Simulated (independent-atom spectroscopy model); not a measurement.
**X-ray reflectivity of IrO₂ / Be / TiO₂ / GaN**

Calculated: specular X-ray reflectivity by Parratt recursion with Névot-Croce roughness and Henke factors; no beam divergence or background; θ is the grazing angle of incidence, not 2θ. Photon energy 8047.8 eV; layers from the top.

```
layer  density (g/cm³)  thickness (nm)  roughness of its top (nm)
 IrO₂            10.31            2.35                       0.37
   Be             1.84            3.23                       0.78
 TiO₂              3.9              11                       0.22
  GaN             6.15       substrate                       0.59
```

(θ (°), log₁₀ R): (0.100, -0.02), (0.150, -0.03), (0.200, -0.05), (0.250, -0.09), (0.300, -0.35), (0.350, -0.63), (0.400, -1.21), (0.450, -1.67), (0.500, -1.38), (0.550, -1.28), (0.600, -1.39), (0.650, -1.58), (0.700, -1.72), (0.750, -1.73), (0.800, -1.75), (0.850, -1.85), (0.900, -2.04), (0.950, -2.27), (1.000, -2.42), (1.050, -2.50), (1.100, -2.61), (1.150, -2.82), (1.200, -3.13), (1.250, -3.34), (1.300, -3.33), (1.350, -3.31), (1.400, -3.41), (1.450, -3.56), (1.500, -3.63), (1.550, -3.59), (1.600, -3.57), (1.650, -3.66), (1.700, -3.84), (1.750, -4.06), (1.800, -4.22), (1.850, -4.32), (1.900, -4.48), (1.950, -4.79), (2.000, -5.11), (2.050, -4.96)

The reflectivity stays below one half from 0.3° on. Away from its ends the grid shows 4 minima deeper than 0.02 in log₁₀ R, and log₁₀ R is -5.0 at 2.05°.
